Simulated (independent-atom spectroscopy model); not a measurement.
Model calculation of the specular X-ray reflectivity by Parratt recursion with Névot-Croce roughness and Henke factors; no beam divergence or background; θ is the grazing angle of incidence, not 2θ. Photon energy 8047.8 eV (λ = 1.5406 Å).

Q: A film of AlN lies on Si (density 2.33 g/cm³, roughness 0.97 nm). What thickness, density and surface roughness give this curve?

(θ (°), log₁₀ R): (0.070, 0.00), (0.090, 0.00), (0.110, -0.01), (0.130, -0.01), (0.150, -0.01), (0.170, -0.01), (0.190, -0.01), (0.210, -0.02), (0.230, -0.04), (0.250, -0.18), (0.270, -1.04), (0.290, -0.88), (0.310, -1.18), (0.330, -1.63), (0.350, -1.54), (0.370, -1.55), (0.390, -1.82), (0.410, -2.13), (0.430, -2.08), (0.450, -2.02), (0.470, -2.16), (0.490, -2.43), (0.510, -2.58), (0.530, -2.48), (0.550, -2.46), (0.570, -2.60), (0.590, -2.84), (0.610, -2.94), (0.630, -2.85), (0.650, -2.83), (0.670, -2.95), (0.690, -3.16), (0.710, -3.27), (0.730, -3.19), (0.750, -3.16), (0.770, -3.24), (0.790, -3.43), (0.810, -3.55), (0.830, -3.51), (0.850, -3.46)

A: The curve was made with thickness 40.1 nm, density 2.92 g/cm³ and roughness 0.61 nm. In a fit the fringe spacing fixes the thickness, the fringe contrast, and the critical angle where the film's is the higher one, the density, and the decay at high angle the roughness. Three successive clear minima on this grid, from 0.61° to 0.81°, give λ/(2Δsin θ) ≈ 44 nm without a refraction correction.
